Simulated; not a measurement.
## Ge started on a Sn site and Ge started on a Sn site, 10.66 Å apart on the ideal sites in cubic perovskite CsSnI3, 40 atoms, charge 0

All numbers come from an electronic-structure code (PAW, plane waves, no spin–orbit coupling) at the single k point (¼, ¼, ¼) without its symmetry partners. The atoms were relaxed with PBEsol in a fixed cell; other functionals are single points on those atoms unless said otherwise. The valence top and gap of the host come from its small cell on a dense mesh, with the band extrema sought between the mesh points, lined up by the mean potential, PBEsol gap 0.15 eV, HSE06 gap 0.52 eV.

Relaxed structure:

```yaml
crystal:
  lattice:
    - [12.31446, 0.00000, 0.00000]
    - [0.00000, 12.31446, 0.00000]
    - [0.00000, 0.00000, 12.31446]
  atoms:
    - { symbol: Cs, position: [0.00167, 0.00036, 0.99824] }
    - { symbol: Cs, position: [0.99501, 0.99895, 0.50163] }
    - { symbol: Cs, position: [0.00057, 0.49915, 0.00451] }
    - { symbol: Cs, position: [0.00119, 0.49905, 0.49920] }
    - { symbol: Cs, position: [0.50199, 0.99831, 0.99883] }
    - { symbol: Cs, position: [0.49826, 0.00052, 0.49998] }
    - { symbol: Cs, position: [0.49944, 0.49897, 0.00007] }
    - { symbol: Cs, position: [0.49653, 0.49852, 0.49976] }
    - { symbol: Ge, position: [0.25073, 0.25056, 0.25130] }
    - { symbol: Ge, position: [0.74920, 0.74921, 0.75022] }
    - { symbol: Sn, position: [0.25019, 0.24904, 0.75102] }
    - { symbol: Sn, position: [0.25068, 0.75056, 0.25032] }
    - { symbol: Sn, position: [0.24919, 0.74903, 0.75031] }
    - { symbol: Sn, position: [0.75113, 0.25044, 0.25009] }
    - { symbol: Sn, position: [0.75036, 0.25001, 0.75019] }
    - { symbol: Sn, position: [0.75073, 0.75040, 0.24974] }
    - { symbol: I, position: [0.24969, 0.24954, 0.00578] }
    - { symbol: I, position: [0.24856, 0.25034, 0.49339] }
    - { symbol: I, position: [0.24855, 0.75004, 0.00038] }
    - { symbol: I, position: [0.25024, 0.74908, 0.50030] }
    - { symbol: I, position: [0.74839, 0.24968, 0.00007] }
    - { symbol: I, position: [0.75077, 0.24868, 0.50011] }
    - { symbol: I, position: [0.74931, 0.74886, 0.99377] }
    - { symbol: I, position: [0.75019, 0.75113, 0.50623] }
    - { symbol: I, position: [0.00559, 0.25121, 0.25009] }
    - { symbol: I, position: [0.99979, 0.25007, 0.75035] }
    - { symbol: I, position: [0.99973, 0.74800, 0.24998] }
    - { symbol: I, position: [0.99435, 0.75008, 0.74887] }
    - { symbol: I, position: [0.49290, 0.24863, 0.24955] }
    - { symbol: I, position: [0.49989, 0.25061, 0.74906] }
    - { symbol: I, position: [0.49970, 0.74980, 0.24929] }
    - { symbol: I, position: [0.50666, 0.75207, 0.75180] }
    - { symbol: I, position: [0.24941, 0.00523, 0.25220] }
    - { symbol: I, position: [0.25092, 0.00025, 0.75003] }
    - { symbol: I, position: [0.24928, 0.49291, 0.24892] }
    - { symbol: I, position: [0.25037, 0.50025, 0.75067] }
    - { symbol: I, position: [0.75096, 0.99941, 0.24966] }
    - { symbol: I, position: [0.75041, 0.99447, 0.75024] }
    - { symbol: I, position: [0.75017, 0.49943, 0.24922] }
    - { symbol: I, position: [0.75050, 0.50677, 0.75034] }
```

Chemical potentials μ are those of reference phases of the elements at zero temperature by the same functional (the usual solids, diamond for C, grey Sn, and the molecules H2, N2, O2, F2, Cl2, Br2 and S8).

```csv
functional,E(defect) − E(host) − Σ nμ + q·E_VBM (eV),monopole (eV),alignment (eV),formation energy at E_F = VBM (eV),moment (μB),"wall time, shared host"
PBEsol,1.33,0.00,0.00,1.33,0 (no spin),6.1 s on NVIDIA H100 (relaxation)
```

Estimate the formation energy and moment that HSE06 gives on these atoms.

1.32 eV at E_F = VBM, moment 0 (no spin).

All elements are taken at their own reference at once; growth conditions shift these energies, within the limits that competing phases set.

The ideal cubic host may itself distort, and that gain is in these energies.

One k point and a cell of this size can leave errors of several tenths of an eV in such numbers.
